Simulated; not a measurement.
Crystals of one structure type (zinc blende) and one family of elements, relaxed and computed with PBEsol in a plane-wave PAW code.

| crystal | V (Å³/atom) | K_Hill (GPa) |
|---|---|---|
| BN | 5.86 | 385 |
| AlN | 10.48 | 201 |
| GaN | 11.38 | 188 |
| BP | 11.54 | 170 |
| GaAs | 22.66 | ? |
| InP | 25.40 | 66.9 |

Fit a straight line to ln K against ln V and predict the withheld value.

Least squares on the 5 shown rows: ln K = -1.20 × ln V + (8.102), with a scatter of 3 %. For GaAs this gives 78.0. The run itself gave 69.4, outside the scatter: the line misses something about this case.

All cells were relaxed under the symmetry of their starts (and spin orders); stability against distortions was not tested throughout. Spin–orbit coupling is left out wherever it is not named.

Potentials: the earlier of the program's two PAW sets. The files were generated under PBE; for other functionals the program regenerates the frozen cores, and for LDA and PBEsol the local potential too.
